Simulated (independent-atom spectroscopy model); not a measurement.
**Angle-resolved photoemission from 0.5 nm Al on Si**

Calculated: angle-resolved photoelectron peak ratio of a uniform film on a substrate, with effective attenuation lengths from TPP-2M inelastic mean free paths (nominal band gaps) corrected for elastic scattering by the single-scattering albedo, Dirac-Hartree-Slater cross sections, magic-angle geometry in the dipole approximation. Angles are from the surface normal. Film Al (2.45 g/cm³) on Si (2.33 g/cm³), photon energy 1486.7 eV, peaks Al 2s (film) and Si 2s (substrate).

Attenuation lengths: 2.85 nm for the film peak in the film, 2.80 nm for the substrate peak in the film and 2.75 nm in the substrate.

The ratio is R = R∞·[1 − exp(−d/(L_f cos θ))]/exp(−d/(L_s cos θ)), with L_f and L_s the first two lengths and R∞ = 0.8977 the ratio of the bulk signals, which holds the third.

```tsv
emission angle (°)	film/substrate ratio
0	0.173
10	0.175
20	0.185
30	0.202
40	0.232
45	0.254
50	0.283
55	0.323
```
